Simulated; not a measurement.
MgZnTe₂: competing structures

The calculation used DFT PBE, scalar-relativistic, plane waves, PAW. All cells share a 420 eV cutoff and Γ-centred k meshes spaced at most about 0.3 Å⁻¹ (about 0.25 or finer for metals, 2π included). No spin polarisation.

Formation energies are uncorrected and refer to the elements' standard structures at the same level.

These are static total energies at zero pressure. The comparison covers the computed candidates alone. These runs have no spin–orbit coupling, which can matter for Te. Kohn–Sham gaps at this level usually fall short of measured ones. The missing spin–orbit coupling can work the other way here. The reference form of Te is held partly by dispersion forces, which this level lacks.

Invented guesses were relaxed alike, and ends that match in structure were merged. ΔE counts from the first row. Coordination counts Te atoms around Mg and Zn (those within 1.25 times the shortest such distance or 1.15 times the sum of covalent radii). The ends were matched against large subsets of the Crystallography Open Database and the Materials Project, so a missing match doesn't prove that a structure is unreported.

```csv
#,reached from,type and space group,atoms,Å³/atom,coordination,ΔE (meV/atom),gap on mesh (eV),in databases,checks
1,Mg and Zn ordered on zinc blende sites,P-4m2 (No. 115),4,32.0,"Mg 4, Zn 4",0,1.48,no match,"phonons real on a 2×2×1 q mesh, imaginary between its points (to 12i cm⁻¹, which can come from the interpolation)"
2,Mg and Zn ordered on wurtzite sites,P3m1 (No. 156),4,32.0,"Mg 4, Zn 4",5,1.22,no match,no imaginary mode on a 2×2×1 q mesh
3,Mg and Zn ordered on rock salt sites,R-3m (No. 166),4,25.5,"Mg 6, Zn 6",201,0.00,no match,-
```

The lowest: Space group P-4m2 (No. 115), tetragonal, a = 4.476 Å, c = 6.386 Å. Mg has 4 Te at 2.80 Å; Zn is surrounded by 4 Te at 2.70 Å; around Te lie 2 Zn at 2.70 Å and 2 Mg at 2.80 Å. Its energy over the elements is −0.658 eV/atom. It lies below the elements, which doesn't yet make it stable against other compounds or structures. An observed structure of this formula, if there is one, may be missing.

```yaml
crystal:
  lattice:
    - [4.47575, 0.00000, 0.00000]
    - [0.00000, 4.47575, 0.00000]
    - [0.00000, 0.00000, 6.38580]
  atoms:
    - { symbol: Mg, position: [0.50000, 0.50000, 0.50000] }
    - { symbol: Zn, position: [0.00000, 0.00000, 0.00000] }
    - { symbol: Te, position: [0.50000, 0.00000, 0.76401] }
    - { symbol: Te, position: [0.00000, 0.50000, 0.23599] }
```

The second: Space group P3m1 (No. 156), trigonal, a = 4.474 Å, c = 7.385 Å. Around Mg lie 4 Te at 2.78–2.83 Å; Zn is surrounded by 4 Te at 2.68–2.72 Å; around Te on its first site lie 1 Zn at 2.68 Å and 3 Mg at 2.78 Å; around Te on its second site lie 3 Zn at 2.72 Å and 1 Mg at 2.83 Å. Counting Te atoms around Mg and Zn, the first and the second both have Mg 4, Zn 4. Shaken at random and relaxed again, row 1 came back. Cells without such a test can be saddle points. Some structure types and database cells were kept out of the candidates from the start, so a known form may be missing.
